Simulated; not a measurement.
Relaxed YN (rock salt):

```
CELL_PARAMETERS angstrom
      0.00000     4.90583     4.90583
      2.45292     0.00000     2.45292
      2.45292     2.45292     0.00000
ATOMIC_POSITIONS crystal
  Y  0.00000 0.00000 0.00000
  Y  0.50000 0.00000 0.00000
  N  0.25000 0.50000 0.50000
  N  0.75000 0.50000 0.50000
```

The atoms are displaced by Q × the pattern below (from a DFPT mode at L = (0.5, 0.0, 0.0), largest move 1; Q in Å), at fixed cell. It is one choice among 2 degenerate patterns. (q is in reciprocal vectors of the primitive cell; the cell shown is doubled to hold the pattern.)

| atom | x | y | z |
|---|---|---|---|
| N3 | -0.285 | 0.520 | -0.805 |
| N4 | 0.285 | -0.520 | 0.805 |

Atoms not listed stay in place.

The numbers are results of PBE (plane waves to 420 eV, PAW, scalar-relativistic), not measurements. k mesh 6×12×12 (Γ-centred), Fermi-Dirac smearing 0.05 eV. The energy includes the smearing's −TS. Stress and pressure are positive under compression. The relaxation of YN began in P3_121 and ended in this group. YN is run without spin polarisation. YN was relaxed with its symmetry unable to fall. The zero of ΔE is the undisplaced structure.

### Question
Give the computed ΔE (meV/cell) and P (GPa) at Q (Å) = -0.100, -0.050, -0.033, 0.017, 0.033, 0.050, 0.083, 0.100.

### Answer
```csv
Q (Å),ΔE (meV/cell),P (GPa)
-0.100,69.3,0.58
-0.050,17.3,0.15
-0.033,7.7,0.06
0.017,1.9,0.02
0.033,7.7,0.06
0.050,17.3,0.15
0.083,48.1,0.40
0.100,69.3,0.58
```

(For displaced atoms, the force is minus the slope of the energy, and its curvature is a force constant, which sets phonon frequencies.)
